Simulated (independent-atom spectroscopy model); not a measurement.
**Ti₅Cu₂S₁₀: electron backscattering and penetration**

Material: Ti₅Cu₂S₁₀, density 3.857 g/cm³ (from a DFT-relaxed cell). Monte Carlo simulation with 6000 electron tracks, free-atom Dirac elastic cross sections and the Joy-Luo stopping power; no straggling, secondaries or channelling.

Beam tilt 0° from the normal.

```tsv
beam (keV)	backscatter coefficient	mean exit energy / beam energy	depth holding 99 % of tracks (nm)	median deposition depth (nm)	radius holding 90 % of exits (nm)
3	0.24	0.65	100	34	55
15	0.23	0.65	1400	480	820
50	0.21	0.63	11000	3800	6800
```

Run: 2.4 s of CPU time on 1 thread of Intel(R) Xeon(R) Processor @ 2.60GHz (shared host), peak memory 0.87 GiB.
